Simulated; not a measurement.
Molecular dynamics on a 1×1×1 supercell (4 atoms) of LuTlSe2 (R-3m), relaxed with r2SCAN+rVV10. Forces come from r2SCAN in a plane-wave code: a Langevin thermostat at fixed volume, 1000 K, steps of 2 fs. Spin polarisation is off, nuclei are classical, and the run is far too short for thermal averages.

```yaml
crystal:
  lattice:
    - [2.0263055345, 1.1698880458, 7.7067530193]
    - [-2.0263055345, 1.1698880458, 7.7067530193]
    - [0.0, -2.3397760916, 7.7067530193]
  atoms:
    - { symbol: Lu, position: [0.0, 0.0, 0.0] }
    - { symbol: Tl, position: [0.5, 0.5, 0.5] }
    - { symbol: Se, position: [0.7339570738, 0.7339570738, 0.7339570738] }
    - { symbol: Se, position: [0.2660429262, 0.2660429262, 0.2660429262] }
kpoints:
  mp_grid: { grid: [4, 4, 4] }
hamiltonian:
  xc: r2scan
scf:
  occupations: { method: fermi_dirac, width: 0.086 }
md:
  ensemble: nvt_langevin
  temperature: 1000
  timestep: 2.0
  n_steps: 40
  initial_velocities: maxwell_boltzmann
  seed: 1477
```

Command: `dft run input.yaml --threads 4 --pin off --max-ram 4608MiB --backend cpu --events-out ev --progress --plain --runs-dir out`. It ended after 7.6 min on 4 threads of Arm Neoverse N1, with other jobs on the host, load about 0.8 per core; peak host memory 0.92 GiB.

```csv
step,t (fs),T (K),free energy F from step 0 (meV/atom),kinetic energy (meV/atom),largest force (eV/Å)
0,0,750,0.0,96.9,0.02
1,2,636,0.2,82.3,0.07
2,4,702,0.6,90.8,0.14
3,6,713,1.4,92.2,0.21
4,8,741,2.5,95.7,0.28
5,10,891,3.8,115.1,0.36
6,12,686,5.5,88.6,0.44
7,14,730,7.4,94.3,0.51
8,16,659,9.6,85.2,0.59
9,18,708,12.0,91.6,0.67
10,20,554,14.6,71.6,0.75
11,22,534,17.4,69.0,0.82
12,24,678,20.5,87.6,0.90
13,26,636,23.9,82.2,0.99
14,28,536,27.1,69.3,1.07
15,30,609,30.4,78.8,1.15
16,32,666,33.7,86.1,1.22
17,34,726,37.3,93.8,1.28
18,36,855,41.7,110.5,1.35
19,38,770,46.6,99.6,1.42
20,40,667,51.4,86.2,1.49
21,42,607,55.6,78.5,1.55
22,44,514,59.6,66.4,1.61
23,46,478,63.9,61.8,1.68
24,48,447,68.3,57.8,1.75
25,50,444,72.2,57.4,1.81
26,52,414,75.2,53.5,1.87
27,54,612,77.3,79.1,1.91
28,56,631,79.4,81.5,1.95
29,58,612,81.4,79.2,1.98
```

The temperature starts at 750 K, is lowest at step 26 (414 K, 52 fs) and ends at 612 K. The thermostat hasn't had time to restore it. The atoms start on their lattice sites with kinetic energy alone, so much of it first passes into potential energy. The first value is 3/4 of the setting, since velocities are drawn without the motion of the centre of mass and T is counted over all atoms. By the last step the atoms have moved 0.18 Å in the root mean square, the drift of the whole cell taken out, 0.22 Å at most. The job's limit cut the run after 29 of 40 steps.

Positions (Å) and forces (eV/Å) at step 29:
```
Lu   0.068   0.088   0.121    -1.051  -0.292  -1.658
Tl   0.139  -0.116  11.567    -0.346   0.137   0.388
Se  -0.152   0.080  16.964     1.040   0.060   0.408
Se  -0.199  -0.014   6.060     0.357   0.095   0.861
```
